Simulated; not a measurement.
Structure search for SnS3

Theory: DFT PBE, scalar-relativistic, plane waves, PAW. Settings: cutoff 420 eV, Γ-centred meshes spaced at most about 0.3 Å⁻¹, and about 0.25 Å⁻¹ or finer for metals (2π included), Gaussian smearing. No spin polarisation.

The zero of energy is the elements' standard structures at the same level; no fitted shifts are applied. The references include grey tin.

All energies are static (0 K, no zero-point motion). Larger cells and other orderings weren't all tried, so the list isn't exhaustive. The k mesh leaves some 4 meV/atom of noise in the energy of each metallic cell. Weakly bound directions are ill-defined at this level, which has no dispersion term (I4/mmm), and this can change margins and order among such cells. The reference form of S is held partly by dispersion forces, which this level lacks.

Invented guesses were relaxed alike, and ends that match in structure were merged. ΔE counts from the first row. Coordination counts S atoms around Sn (those within 1.25 times the shortest such distance or 1.15 times the sum of covalent radii, 1.27 where that leaves under three; a plus sign parts nearer from farther groups; the shortest distance is added where it exceeds 1.18 times the sum of covalent radii). The ends were matched against large subsets of the Crystallography Open Database and the Materials Project, so a missing match doesn't prove that a structure is unreported.

| # | reached from | type and space group | atoms | Å³/atom | coordination | ΔE (meV/atom) | gap on mesh (eV) | in databases |
| --- | --- | --- | --- | --- | --- | --- | --- | --- |
| 1 | Ga3Hg type (I4/mmm) | I4/mmm (No. 139) | 4 | 21.9 | Sn 4 | 0 | 0.00 | no match |
| 2 | SnPd3 type (P4/mmm) | P4/mmm (No. 123) | 4 | 19.1 | Sn 8+4 from 2.9 Å | 240 | 0.00 | no match |
| 3 | random cell | BiF3 (D0_3), Fm-3m (No. 225) | 4 | 18.6 | Sn 8+6 from 2.9 Å | 242 | 0.00 | no match |
| 4 | HgPb3 type (P4/mmm) | P4/mmm (No. 123) | 4 | 18.8 | Sn 8+2 from 2.9 Å | 288 | 0.00 | no match |
| 5 | 6-connected net, bridging atoms on its edges | I4_1/amd (No. 141) | 8 | 31.2 | Sn 6 | 304 | 0.00 | no match |
| 6 | InPt3 type (Pm-3m) | Pm-3m (No. 221) | 4 | 19.6 | Sn 12 from 3.0 Å | 383 | 0.00 | no match |

The lowest: Space group I4/mmm (No. 139), tetragonal, a = 3.673 Å, c = 12.998 Å. Around Sn lie 4 S at 2.60 Å; S on a site of symmetry -4m2 has 4 S at 2.60 Å; S on a site of symmetry 4/mmm has 4 Sn at 2.60 Å. Its energy over the elements is +0.26 eV/atom. It can't be a ground state, since the elements alone are lower. An observed structure of this formula, if there is one, may be missing.

```
Sn S
1.0
    -1.83655    1.83655    6.49919
     1.83655   -1.83655    6.49919
     1.83655    1.83655   -6.49919
Sn S
1 3
Direct
  0.00000 0.00000 0.00000
  0.75000 0.25000 0.50000
  0.25000 0.75000 0.50000
  0.50000 0.50000 0.00000
```

The second: Space group P4/mmm (No. 123), tetragonal, a = 4.721 Å, c = 3.424 Å. Sn has 8 S at 2.92 Å, 4 S at 3.34 Å and 2 Sn at 3.42 Å; S on a site of symmetry mmm is surrounded by 4 S at 2.92 Å, 4 Sn at 2.92 Å and 6 S at 3.34–3.42 Å; S on a site of symmetry 4/mmm has 8 S at 2.92 Å, 4 Sn at 3.34 Å and 2 S at 3.42 Å. Counting S atoms around Sn, the first has Sn 4 and the second has Sn 8+4 from 2.9 Å. Cells relaxed within their symmetry can be saddle points. Some structure types and database cells were kept out of the candidates from the start, so a known form may be missing.
